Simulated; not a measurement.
Question: Each is relaxed and computed with DFT-r²SCAN with PAW potentials. Which is the only one with a gap?
A) YAlGe, Cmcm (Y on 4c, Al on 4a, Ge on 4c)
B) YAl2Ge2, P-3m1 (Y on 1a, Al on 2d, Ge on 2d)
C) YSiPt, Pnma (Y on 4c, Si on 4c, Pt on 4c)
D) YSbO4, P-1 (Pearson symbol aP24)

Answer: D, YSbO4, P-1 (Pearson symbol aP24). YSbO4: gap 3.32 eV (indirect); YAl2Ge2: metal; YAlGe: metal; YSiPt: metal. Standing as an ambient phase not checked: YSbO4, P-1 (Pearson symbol aP24); YAl2Ge2, P-3m1 (Y on 1a, Al on 2d, Ge on 2d); YAlGe, Cmcm (Y on 4c, Al on 4a, Ge on 4c); YSiPt, Pnma (Y on 4c, Si on 4c, Pt on 4c). Perhaps ordered models of mixed-site phases: YSbO4, P-1 (Pearson symbol aP24); YSiPt, Pnma (Y on 4c, Si on 4c, Pt on 4c). All cells were relaxed under the symmetry of their starts (and spin orders); stability against distortions was not tested throughout. Rows with no word on spin ran without spin polarisation. Spin–orbit coupling is left out wherever it is not named.

Potentials: the later of the program's two PAW sets.
